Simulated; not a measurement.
CeO$_{2}$:
```yaml
crystal:
  lattice:
    - [0.00000, 2.73219, 2.73219]
    - [2.73219, 0.00000, 2.73219]
    - [2.73219, 2.73219, 0.00000]
  atoms:
    - { symbol: Ce, position: [0.00000, 0.00000, 0.00000] }
    - { symbol: O, position: [0.25000, 0.25000, 0.25000] }
    - { symbol: O, position: [0.75000, 0.75000, 0.75000] }
```

Relaxed with PBE. Special points in fractions of this cell's reciprocal vectors: Γ (0.000, 0.000, 0.000); X (0.500, 0.000, 0.500); U (0.625, 0.250, 0.625); K (0.375, 0.375, 0.750); L (0.500, 0.500, 0.500); W (0.500, 0.250, 0.750).

Problem. List the band energies nearest the valence-band maximum at these points for plane-wave PAW PBE.

Solution. In eV from the valence-band maximum; about four levels below and three above (degenerate sets whole), none deeper than 8.9 eV; points with the same levels are listed once.

```tsv
k	below	above
Γ	-3.72 -3.72 -3.72 -0.58 -0.58 -0.58	2.19 2.19 2.19
X	-1.21 -1.21 -0.75 -0.75 -0.58	1.93 2.02 2.02
U	-1.35 -1.28 -0.72 -0.31	1.97 2.05 2.09
L	-1.26 -1.19 -0.78 -0.78	1.89 2.06 2.06
W	-1.04 -1.04 -0.69 -0.63	1.96 2.07 2.07
```

Space group Fm-3m (fluorite). Symmetry was held in the PBE relaxation. No spin polarisation was allowed. The 4f shell is in the valence. No Hubbard U is applied. Scalar-relativistic: spin–orbit coupling is off unless named, which matters more the heavier the elements.

Potentials: the later of the program's two PAW sets.
